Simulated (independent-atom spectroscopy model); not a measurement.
# X-ray reflectivity of CaF₂ / MgO

Simulated: specular X-ray reflectivity by Parratt recursion with Névot-Croce roughness and Henke factors; no beam divergence or background; θ is the grazing angle of incidence, not 2θ. Photon energy 6930.3 eV; layers from the top.

```csv
layer,density (g/cm³),thickness (nm),roughness of its top (nm)
CaF₂,2.96,27.9,0.16
MgO,3.58,substrate,0.3
```

(θ (°), log₁₀ R): (0.090, -0.01), (0.130, -0.02), (0.170, -0.03), (0.210, -0.04), (0.250, -0.07), (0.290, -0.20), (0.330, -0.60), (0.370, -1.31), (0.410, -1.74), (0.450, -1.58), (0.490, -1.85), (0.530, -2.36), (0.570, -2.30), (0.610, -2.23), (0.650, -2.45), (0.690, -2.86), (0.730, -2.82), (0.770, -2.70), (0.810, -2.83), (0.850, -3.19), (0.890, -3.28), (0.930, -3.10), (0.970, -3.13), (1.010, -3.40), (1.050, -3.65), (1.090, -3.48), (1.130, -3.40), (1.170, -3.56), (1.210, -3.88), (1.250, -3.86), (1.290, -3.69), (1.330, -3.73), (1.370, -3.99), (1.410, -4.17), (1.450, -4.00), (1.490, -3.92), (1.530, -4.07), (1.570, -4.35), (1.610, -4.32), (1.650, -4.15), (1.690, -4.17), (1.730, -4.41), (1.770, -4.59), (1.810, -4.42), (1.850, -4.33), (1.890, -4.45), (1.930, -4.71), (1.970, -4.71), (2.010, -4.53), (2.050, -4.54), (2.090, -4.74), (2.130, -4.93), (2.170, -4.78), (2.210, -4.68), (2.250, -4.77), (2.290, -5.01), (2.330, -5.04), (2.370, -4.87), (2.410, -4.85), (2.450, -5.02)

The reflectivity stays below one half from 0.33° on. Away from its ends the grid shows 12 minima deeper than 0.02 in log₁₀ R, and log₁₀ R is -5.0 at 2.45°.
